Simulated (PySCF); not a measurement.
**O3W (SMILES [O]=[W](=[O])=[O]): properties at several levels of theory**

**Molecular properties.** Dipole moment: 5.84 D (CAM-B3LYP/def2-TZVPD, PySCF) [1]. Dipole moment: 0.00 D (HF/def2-TZVPD, PySCF) [2]. Dipole moment: 0.00 D (PBE/def2-TZVPD, PySCF) [2]. Highest occupied level: -10.39 eV (CAM-B3LYP/def2-TZVPD, PySCF) [1]. Highest occupied level: -12.97 eV (HF/def2-TZVPD, PySCF) [2]. Highest occupied level: -7.78 eV (PBE/def2-TZVPD, PySCF) [2]. Mean static polarisability: 45.1 bohr³ (CAM-B3LYP/def2-TZVPD, PySCF) [1]. Mean static polarisability: 43.8 bohr³ (HF/def2-TZVPD, PySCF) [2]. Mean static polarisability: 49.8 bohr³ (PBE/def2-TZVPD, PySCF) [2]. Orbital gap: 6.21 eV (CAM-B3LYP/def2-TZVPD, PySCF) [1]. Orbital gap: 10.28 eV (HF/def2-TZVPD, PySCF) [2]. Orbital gap: 0.97 eV (PBE/def2-TZVPD, PySCF) [2].

[1] gas phase, pyramidal (C3v) geometry from B3LYP-D3(BJ)/def2-TZVP. [2] gas phase, planar (D3h) geometry from PBE-D3(BJ)/def2-TZVP, held by symmetry and not a minimum; its dipole moment is zero by symmetry.

Levels and molecular shapes differ between rows, so values are not all on one footing: the dipole moments differ because of the shape, not the functional.
